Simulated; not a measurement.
A starting guess for ZrO2:

```
CELL_PARAMETERS angstrom
      2.66643     0.00000     0.00000
     -1.33321     2.30919     0.00000
      0.00000     0.00000    10.37132
ATOMIC_POSITIONS crystal
  Zr 0.33333 0.66667 0.25000
  Zr 0.66667 0.33333 0.75000
  O  0.33333 0.66667 0.62750
  O  0.66667 0.33333 0.12750
  O  0.66667 0.33333 0.37250
  O  0.33333 0.66667 0.87250
```

Task: What pressure and largest force component does plane-wave PAW PBE find here?

Result: 83.5 GPa and 1.03 eV/Å.

Task: Cell and atoms are relaxed under the start's symmetry. What changes?

Result: The volume grows by 42.3 % and the energy changes by -1227 meV/atom; space group P6_3/mmc. Structure at the end of this first relaxation, on a coarse k-mesh:
```
CELL_PARAMETERS angstrom
      3.14803     0.00000     0.00000
     -1.57402     2.72628     0.00000
      0.00000     0.00000    10.58831
ATOMIC_POSITIONS crystal
  Zr 0.33333 0.66667 0.25000
  Zr 0.66667 0.33333 0.75000
  O  0.33333 0.66667 0.64010
  O  0.66667 0.33333 0.14010
  O  0.66667 0.33333 0.35990
  O  0.33333 0.66667 0.85990
```

A made-up cell: these elements were put on the sites of a structure type; neither database checked (COD, Materials Project) lists it. It is not the phase usual at ambient conditions (space group No. 14). The cell was relaxed with PBE under the symmetry of its start; whether a distortion lowers the energy is not shown. No spin polarisation was allowed. A crystal of weakly bound layers computed without a dispersion correction: the cell and the soft elastic constants depend strongly on that.

Potentials: the later of the program's two PAW sets.
